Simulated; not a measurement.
P started on a C site in 4H-SiC, 96 atoms, charge −1

Method: DFT, PBEsol, PAW, plane waves.

Command:

```sh
dft run in.yaml --threads 4 --pin off --max-ram 42750MiB --runs-dir r --events-out ev --progress --plain --backend cuda --devices 0, --max-vram 37GiB
```

The input less its lattice and atoms:

```yaml
crystal:
  symmetry: { detect: false }
kpoints:
  mp_grid: { grid: [1, 1, 1], shift: [0.25, 0.25, 0.25] }
hamiltonian:
  xc: pbesol
total_charge: -1
scf:
  occupations: { method: fermi_dirac, width: 0.01 }
relax:
  f_tol: 0.03
  max_steps: 80
  escape_saddle: false
  adjacent_minimum: "off"
output:
  forces: true
  eigenvalues: true
  populations: true
  charged_corrections: { epsilon: 9.7 }
```

Start:

```
Si C P
1.0
     9.23420    0.00000    0.00000
     0.00000   10.66274    0.00000
     0.00000    0.00000   10.07595
Si C P
48 47 1
Cartesian
  0.0099 10.6454 5.0488
  3.0872 0.0192 5.0723
  1.5476 2.6852 5.0260
  0.0057 5.3098 5.0331
  6.1432 10.6450 5.0354
  4.6218 2.6689 5.0605
  3.0858 5.3104 5.0315
  1.5507 8.0149 5.0299
  7.7097 2.6440 5.0207
  6.1564 5.3459 5.0299
  4.6506 7.9989 5.0459
  7.6797 7.9985 5.0452
  0.0174 1.7752 2.5162
  3.0850 1.8119 2.4964
  1.5306 4.4068 2.5427
  9.2172 7.0977 2.5009
  6.1674 1.7649 2.5000
  4.6446 4.4345 2.5160
  3.0684 7.1071 2.4874
  1.5413 9.7618 2.5257
  7.7154 4.4522 2.5145
  6.1398 7.1139 2.4972
  4.6194 9.7500 2.5052
  7.6948 9.7586 2.5060
  1.5413 0.9082 7.5466
  9.2117 3.5445 7.5539
  4.5939 0.8677 7.5667
  3.0735 3.5280 7.5857
  1.5406 6.2539 7.5762
  0.0300 8.8483 7.5713
  7.6978 0.8835 7.5756
  6.1672 3.5530 7.5484
  4.5739 6.2083 7.5424
  3.0961 8.8796 7.5177
  7.6810 6.2375 7.5260
  6.1564 8.9127 7.5807
  9.2323 0.0178 0.0087
  3.1120 0.0023 10.0314
  1.5583 2.6617 0.0099
  9.2177 5.3362 0.0154
  6.1228 10.6461 0.0049
  4.6009 2.6761 10.0448
  3.0867 5.3335 0.0177
  1.5156 7.9819 10.0706
  7.7373 2.6636 10.0570
  6.1542 5.3041 0.0158
  4.6479 8.0212 10.0571
  7.6874 7.9740 10.0702
  0.0073 10.6524 1.8916
  3.0819 0.0115 1.8736
  1.5583 2.6392 1.9086
  0.0008 5.2829 1.8973
  6.1553 10.6331 1.8819
  4.6207 2.6502 1.8465
  3.0637 5.3650 1.8717
  1.5679 8.0314 1.8880
  7.6844 2.6748 1.8977
  6.1530 5.3440 1.9096
  4.6318 8.0358 1.8939
  7.6928 7.9947 1.9038
  9.1949 10.6476 6.9122
  3.1169 10.6548 6.9023
  1.5182 2.6733 6.8961
  9.1887 5.3227 6.9637
  6.1537 10.6505 6.9161
  4.6285 2.6566 6.9642
  1.5479 7.9715 6.9518
  7.7064 2.6622 6.9527
  6.1869 5.3206 6.9319
  4.6167 7.9698 6.9301
  7.6910 7.9780 6.9185
  9.2271 1.8113 4.4087
  3.0661 1.7635 4.4188
  1.5417 4.3973 4.3862
  9.2161 7.0992 4.4285
  6.1986 1.7663 4.4222
  4.5808 4.4524 4.3870
  3.0923 7.1052 4.3835
  1.5560 9.7578 4.4219
  7.7423 4.4118 4.3787
  6.1634 7.0799 4.4293
  4.6123 9.7801 4.4197
  7.6787 9.7450 4.4401
  1.5488 0.8676 9.4102
  9.2164 3.5726 9.4821
  4.6570 0.8858 9.4800
  3.0775 3.5502 9.4492
  1.5360 6.2292 9.4771
  0.0208 8.9021 9.4238
  7.6722 0.9042 9.4561
  6.1501 3.5464 9.4259
  4.6184 6.2618 9.4278
  3.0985 8.8573 9.4227
  7.7111 6.2316 9.4428
  6.1224 8.8944 9.4405
  3.1062 5.3297 6.9346
```

Steps:

```json
{"step": "start", "energy less the first (eV)": "0.000", "largest force component (eV/Å)": "10.716"}
{"step": "1", "energy less the first (eV)": "-4.836", "largest force component (eV/Å)": "2.867"}
{"step": "2", "energy less the first (eV)": "-5.691", "largest force component (eV/Å)": "0.656"}
{"step": "3", "energy less the first (eV)": "-5.736", "largest force component (eV/Å)": "0.217"}
{"step": "4", "energy less the first (eV)": "-5.741", "largest force component (eV/Å)": "0.038"}
{"step": "5", "energy less the first (eV)": "-5.743", "largest force component (eV/Å)": "0.023"}
```

End:

```
Si C P
1.0
     9.23420    0.00000    0.00000
     0.00000   10.66274    0.00000
     0.00000    0.00000   10.07595
Si C P
48 47 1
Direct
  0.00054 0.99902 0.50009
  0.33417 0.99864 0.50050
  0.16709 0.24827 0.49929
  0.00076 0.49924 0.49914
  0.66858 0.99925 0.50002
  0.50165 0.24833 0.49937
  0.33503 0.49893 0.47291
  0.16757 0.75015 0.49932
  0.83448 0.24945 0.50068
  0.66809 0.49912 0.49934
  0.50175 0.75025 0.49927
  0.83456 0.74966 0.49995
  0.99868 0.16592 0.25025
  0.33304 0.16613 0.25004
  0.16418 0.41540 0.24602
  0.99965 0.66661 0.24982
  0.66693 0.16593 0.25033
  0.50137 0.41538 0.24560
  0.33303 0.66877 0.24593
  0.16575 0.91740 0.25002
  0.83284 0.41617 0.25044
  0.66680 0.66666 0.24983
  0.49986 0.91759 0.25019
  0.83279 0.91650 0.24980
  0.16514 0.08067 0.75005
  0.99942 0.33270 0.75034
  0.50143 0.08019 0.75062
  0.33253 0.30801 0.75849
  0.14398 0.59515 0.75860
  0.99756 0.83528 0.74967
  0.83351 0.08464 0.75048
  0.66689 0.33273 0.75009
  0.52371 0.59635 0.75857
  0.33376 0.83376 0.75001
  0.83325 0.58423 0.75018
  0.66906 0.83557 0.74973
  0.99946 0.99975 0.00047
  0.33337 0.99932 0.00002
  0.16540 0.24756 0.00121
  0.99827 0.49927 0.00143
  0.66752 0.00000 0.00038
  0.50164 0.24800 0.00130
  0.33356 0.49950 0.99793
  0.16608 0.75183 0.00113
  0.83351 0.24984 0.00012
  0.66833 0.49911 0.00148
  0.50164 0.75198 0.00111
  0.83389 0.74997 0.99960
  0.99836 0.00013 0.18762
  0.33223 0.00003 0.18750
  0.16528 0.24854 0.18741
  0.99772 0.50011 0.18749
  0.66584 0.00009 0.18751
  0.49985 0.24868 0.18735
  0.33181 0.50029 0.18633
  0.16514 0.75140 0.18725
  0.83248 0.25017 0.18752
  0.66681 0.50031 0.18755
  0.50053 0.75144 0.18737
  0.83291 0.75001 0.18711
  0.99836 0.00008 0.68718
  0.33343 0.99970 0.68764
  0.16284 0.24569 0.68651
  0.99631 0.49925 0.68670
  0.66888 0.00057 0.68722
  0.50313 0.24543 0.68694
  0.16486 0.75427 0.68702
  0.83339 0.25017 0.68780
  0.67038 0.49915 0.68671
  0.50260 0.75477 0.68659
  0.83341 0.75018 0.68680
  0.00072 0.16534 0.43796
  0.33470 0.16548 0.43814
  0.16539 0.41391 0.43342
  0.00170 0.66570 0.43789
  0.66875 0.16543 0.43800
  0.50450 0.41371 0.43321
  0.33515 0.66865 0.43327
  0.16758 0.91615 0.43793
  0.83473 0.41567 0.43808
  0.66819 0.66574 0.43787
  0.50167 0.91658 0.43810
  0.83466 0.91549 0.43770
  0.16634 0.08178 0.93776
  0.00067 0.33298 0.93807
  0.50052 0.08201 0.93808
  0.33356 0.32962 0.94181
  0.16403 0.58457 0.94208
  0.99996 0.83369 0.93732
  0.83356 0.08361 0.93818
  0.66659 0.33312 0.93798
  0.50302 0.58491 0.94194
  0.33396 0.83266 0.93784
  0.83351 0.58301 0.93763
  0.66821 0.83387 0.93736
  0.33439 0.49910 0.68720
```

The calculation finished and met its thresholds.

Time: 14 s of wall time on one NVIDIA H100 with 4 processor threads, on a host shared with other runs; peak host memory 1.5 GiB.

Question: How much energy did the relaxation gain, and which atom moved most?

Answer: 5.74 eV in 5 steps, from a start with small random displacements; atom 33 (Si) moved 0.32 Å, the median atom 0.03 Å (drift of the whole cell removed).

The run had no spin, and a state with a moment may lie lower. The one k point has no symmetry partners, which can distort the end along one axis.
